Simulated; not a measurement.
Here is the system:

C:
```yaml
crystal:
  lattice:
    - [0.00000, 1.77682, 1.77682]
    - [1.77682, 0.00000, 1.77682]
    - [1.77682, 1.77682, 0.00000]
  atoms:
    - { symbol: C, position: [0.50000, 0.50000, 0.50000] }
    - { symbol: C, position: [0.75000, 0.75000, 0.75000] }
```

This is the PBEsol-relaxed structure.

### Question
All from the unnamed program at the PBEsol level (PAW), unless another level is named. Estimate the bulk modulus (Birch–Murnaghan fit).

### Answer
4490 kbar.

### Question
Next, the elastic constants (relaxed ions, GPa)?

### Answer
C11 = 1070, C12 = 140, C44 = 573.

Space group Fd-3m (diamond). The PBEsol relaxation kept the symmetry of its start.

Potentials: the earlier of the program's two PAW sets. The files were generated under PBE; for other functionals the program regenerates the frozen cores, and for LDA and PBEsol the local potential too.
